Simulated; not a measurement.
MgO (CsCl type, space group No. 221), a = b = c = 2.623 Å, α = β = γ = 90.00°.

This is the r²SCAN-relaxed structure.

All from DFT-r²SCAN with PAW potentials, unless another level is named. Estimate the Bader charges.

Mg +1.73, O -1.73 e.

Space group Pm-3m (CsCl type). This is a known high-pressure phase of the composition, computed here at zero pressure and temperature. The cell was relaxed with r²SCAN under the symmetry of its start. At this level the phase is mechanically unstable.

Potentials: the later of the program's two PAW sets.
